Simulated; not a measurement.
MgO in space group P4_2/mnm (No. 136; Mg on 4g, O on 4f) at seven volumes, PBE (plane waves, PAW), shape and atoms relaxed at each. One row is withheld.

```json
[
 {"V (Å³/atom)": "11.600", "P (GPa)": "11.11", "gap on the k-mesh (eV)": "3.78"},
 {"V (Å³/atom)": "11.983", "P (GPa)": "?", "gap on the k-mesh (eV)": "?"},
 {"V (Å³/atom)": "12.365", "P (GPa)": "3.34", "gap on the k-mesh (eV)": "3.52"},
 {"V (Å³/atom)": "12.748", "P (GPa)": "-0.01", "gap on the k-mesh (eV)": "3.39"},
 {"V (Å³/atom)": "13.130", "P (GPa)": "-2.95", "gap on the k-mesh (eV)": "3.26"},
 {"V (Å³/atom)": "13.513", "P (GPa)": "-5.51", "gap on the k-mesh (eV)": "3.14"},
 {"V (Å³/atom)": "13.895", "P (GPa)": "-7.71", "gap on the k-mesh (eV)": "3.02"}
]
```

Problem. Fit the shown pressures and predict the withheld one.

Solution. P = (3/2)B₀(x^(7/2) − x^(5/2))[1 + (3/4)(B′ − 4)(x − 1)] with x = (V₀/V)^(2/3). Least squares on the six rows gives V₀ = 12.748 Å³/atom, B₀ = 103 GPa, B′ = 3.00. At V = 11.983, x = 1.0421 and P = 6.99 GPa. The run itself gave 7.09 GPa.

Problem. Do the same for the gap.

Solution. A parabola in y = ln(V/V₀) gives E_g = 3.39 + (-4.2)y + (-1)y² eV; at y = -0.0619 that is 3.65 eV. The run gave 3.66 eV.

The start of the workflow was typed in or built on a structure type; neither database checked (COD, Materials Project) lists it. It is not the phase usual at ambient conditions (space group No. 225). Symmetry was held in the PBE relaxation; whether a distortion lowers the energy is not shown.

Potentials: the later of the program's two PAW sets.
